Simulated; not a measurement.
TiSe2:
```cif
data_Se2Ti
_chemical_formula_sum 'Se2 Ti1'
_space_group_name_H-M_alt 'P-3m1'
_space_group_IT_number 164
_space_group_name_Hall '-P 3 2"'
_cell_length_a 3.54189
_cell_length_b 3.54189
_cell_length_c 6.71378
_cell_angle_alpha 90.000
_cell_angle_beta 90.000
_cell_angle_gamma 120.000
loop_
_atom_site_label
_atom_site_type_symbol
_atom_site_symmetry_multiplicity
_atom_site_Wyckoff_symbol
_atom_site_fract_x
_atom_site_fract_y
_atom_site_fract_z
_atom_site_occupancy
Se1 Se 2 d 0.33333 0.66667 0.23046 1
Ti1 Ti 1 a 0.00000 0.00000 0.00000 1
```

Relaxed at zero pressure with plane-wave PAW PBE.

Q: The volume is raised by 9 % and shape and atoms relax at that volume. What pressure results, and how do the axes share the change?

A: -0.1 GPa; a 0.2 %, b 0.2 %, c 8.6 %; the energy rises by 1 meV/atom.

Q: Give the new structure.

A: 
Space group P-3m1 (No. 164); a = b = 3.548 Å, c = 7.294 Å, α = β = 90.00°, γ = 120.00°

| atom | site | symmetry | x | y | z |
|---|---|---|---|---|---|
| Se | 2d | 3m. | 0.3333 | 0.6667 | 0.2118 |
| Ti | 1a | -3m. | 0.0000 | 0.0000 | 0.0000 |

The phase is kept; no other phase was compared at this pressure.

The PBE relaxation kept the symmetry of its start. No spin polarisation was allowed. A crystal of weakly bound layers computed without a dispersion correction: the cell and the soft elastic constants depend strongly on that.

Potentials: the later of the program's two PAW sets.
